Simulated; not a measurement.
Nb2OSe2:
```
Nb2OSe2
1.0
    4.13364     0.00000     0.00000
    0.00000     4.13364     0.00000
    0.00000     0.00000    33.00000
O Nb Se
1 2 2
Direct
  0.00000   0.00000   0.50000
  0.50000   0.00000   0.50000
  0.00000   0.50000   0.50000
  0.50000   0.50000   0.55453
  0.50000   0.50000   0.44547
```
The layer is periodic in x and y and isolated along z.

In-plane strain on the PBE-relaxed layer, atoms relaxed; PBE (plane waves, PAW). Strained cells keep their symmetry and size, so buckling under compression is not allowed; words on stability below refer to the unstrained layer.

```csv
strain x / y (%),ΔE (meV/atom),tension xx (N/m),tension yy (N/m),thickness (Å),work function (eV)
-2 / -2,17.6,-4.34,-4.34,3.67,4.74
-1 / 0,[?],[?],[?],[?],[?]
0 / 0,0.0,0.00,0.00,3.60,4.76
1 / 0,[?],[?],[?],[?],[?]
2 / 2,15.4,3.46,3.46,3.52,4.77
4 / 4,58.8,6.31,6.31,3.45,4.81
```

### Question
Complete the blanks.

### Answer

- -1 / 0, ΔE (meV/atom): 1.9
- -1 / 0, tension xx (N/m): -1.79
- -1 / 0, tension yy (N/m): -0.23
- -1 / 0, thickness (Å): 3.62
- -1 / 0, work function (eV): 4.76
- 1 / 0, ΔE (meV/atom): 1.7
- 1 / 0, tension xx (N/m): 1.61
- 1 / 0, tension yy (N/m): 0.21
- 1 / 0, thickness (Å): 3.58
- 1 / 0, work function (eV): 4.76

Space group P4/mmm (V2Se2O-type). The layer was typed in or built on a layer type; whether it exists free-standing was not checked. The PBE relaxation kept the symmetry of its start. At this level the flat layer is dynamically unstable (imaginary phonons). The workflow began spin-polarised and lost its moments.

Potentials: the later of the program's two PAW sets.
